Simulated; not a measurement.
NbNOF:
```cif
data_FNNbO
_chemical_formula_sum 'Nb1 N1 O1 F1'
_space_group_name_H-M_alt 'P 1'
_space_group_IT_number 1
_cell_length_a 3.87597
_cell_length_b 3.98220
_cell_length_c 4.09222
_cell_angle_alpha 90.000
_cell_angle_beta 90.000
_cell_angle_gamma 90.000
loop_
_space_group_symop_operation_xyz
  'x, y, z'
loop_
_atom_site_label
_atom_site_type_symbol
_atom_site_fract_x
_atom_site_fract_y
_atom_site_fract_z
_atom_site_occupancy
Nb1 Nb 0.00000 0.00000 0.00000 1
N1 N 0.00000 0.50000 0.00000 1
O1 O 0.50000 0.00000 0.00000 1
F1 F 0.00000 0.00000 0.50000 1
```
The run is spin-polarised; directions of the spins, atom by atom: 0 ↓ 0 0.

Relaxed with PBEsol.

Question: Which orbitals make up the states near the Fermi level in PBEsol in a plane-wave PAW code?

Answer: Within 0.5 eV of the Fermi level: N 2p 72 %, O 2p 14 %, Nb 4d 10 %. Projections are on Löwdin-orthogonalised atomic valence shells; empty p or d shells of many metals are not among them.

Question: Tabulate the density of states.

Answer: States/eV per cell of 4 atoms, in 0.25 eV bins, energy from the Fermi level.

| E (eV) | total | Nb 4d | F 2p | O 2p |
|---|---|---|---|---|
| -7.85 | 0.00 | 0.00 | 0.00 | 0.00 |
| -7.60 | 1.69 | 0.34 | 1.26 | 0.01 |
| -7.35 | 0.86 | 0.16 | 0.66 | 0.00 |
| -7.10 | 0.68 | 0.11 | 0.53 | 0.01 |
| -6.85 | 0.64 | 0.09 | 0.51 | 0.01 |
| -6.60 | 0.59 | 0.08 | 0.47 | 0.02 |
| -6.35 | 0.74 | 0.11 | 0.49 | 0.10 |
| -6.10 | 1.56 | 0.31 | 0.54 | 0.61 |
| -5.85 | 2.26 | 0.41 | 1.18 | 0.57 |
| -5.60 | 3.72 | 0.55 | 2.45 | 0.52 |
| -5.35 | 3.40 | 0.56 | 2.31 | 0.36 |
| -5.10 | 4.83 | 0.75 | 3.31 | 0.50 |
| -4.85 | 5.16 | 0.54 | 3.71 | 0.44 |
| -4.60 | 3.25 | 0.32 | 2.12 | 0.40 |
| -4.35 | 1.57 | 0.42 | 0.13 | 0.54 |
| -4.10 | 1.62 | 0.42 | 0.06 | 0.58 |
| -3.85 | 1.64 | 0.41 | 0.04 | 0.69 |
| -3.60 | 1.77 | 0.43 | 0.04 | 0.84 |
| -3.35 | 2.08 | 0.49 | 0.07 | 1.12 |
| -3.10 | 2.05 | 0.41 | 0.11 | 1.15 |
| -2.85 | 2.46 | 0.39 | 0.18 | 1.39 |
| -2.60 | 3.62 | 0.36 | 0.37 | 2.42 |
| -2.35 | 4.58 | 0.37 | 0.53 | 3.20 |
| -2.10 | 2.14 | 0.21 | 0.06 | 1.31 |
| -1.85 | 1.25 | 0.29 | 0.05 | 0.26 |
| -1.60 | 1.56 | 0.33 | 0.10 | 0.18 |
| -1.35 | 2.43 | 0.42 | 0.22 | 0.20 |
| -1.10 | 2.54 | 0.38 | 0.17 | 0.29 |
| -0.85 | 2.82 | 0.36 | 0.17 | 0.34 |
| -0.60 | 1.99 | 0.23 | 0.08 | 0.26 |
| -0.35 | 1.67 | 0.17 | 0.03 | 0.26 |
| -0.10 | 0.94 | 0.12 | 0.01 | 0.13 |
| 0.15 | 0.87 | 0.09 | 0.00 | 0.10 |
| 0.40 | 1.28 | 0.09 | 0.00 | 0.17 |
| 0.65 | 0.91 | 0.05 | 0.00 | 0.19 |
| 0.90 | 0.47 | 0.02 | 0.00 | 0.16 |
| 1.15 | 0.45 | 0.11 | 0.00 | 0.15 |
| 1.40 | 0.66 | 0.61 | 0.01 | 0.01 |
| 1.65 | 0.85 | 0.75 | 0.02 | 0.03 |
| 1.90 | 1.04 | 0.87 | 0.04 | 0.05 |
| 2.15 | 1.28 | 1.02 | 0.07 | 0.06 |
| 2.40 | 1.76 | 1.37 | 0.13 | 0.09 |
| 2.65 | 1.51 | 1.10 | 0.09 | 0.11 |
| 2.90 | 1.39 | 0.96 | 0.06 | 0.14 |
| 3.15 | 1.39 | 0.91 | 0.05 | 0.16 |
| 3.40 | 1.47 | 0.93 | 0.04 | 0.20 |
| 3.65 | 1.69 | 1.03 | 0.04 | 0.25 |
| 3.90 | 2.28 | 1.38 | 0.04 | 0.38 |
| 4.15 | 2.68 | 1.59 | 0.05 | 0.41 |
| 4.40 | 2.49 | 1.42 | 0.06 | 0.27 |
| 4.65 | 2.13 | 1.17 | 0.04 | 0.11 |

Space group Pmmm. The start of the workflow was typed in or built on a structure type; neither database checked (COD, Materials Project) lists it. Its standing as an ambient phase is unchecked. The cell was relaxed with PBEsol under the symmetry of its start; whether a distortion lowers the energy is not shown. Spin order of the final state: ferromagnetic, chosen from 2 collinear starts compared on coarse meshes (ties went to the first, and starts can fall back to one state), not a proven ground state. No Hubbard U is applied. Scalar-relativistic: spin–orbit coupling is off unless named, which matters more the heavier the elements.

Potentials: the earlier of the program's two PAW sets. The files were generated under PBE; for other functionals the program regenerates the frozen cores, and for LDA and PBEsol the local potential too.
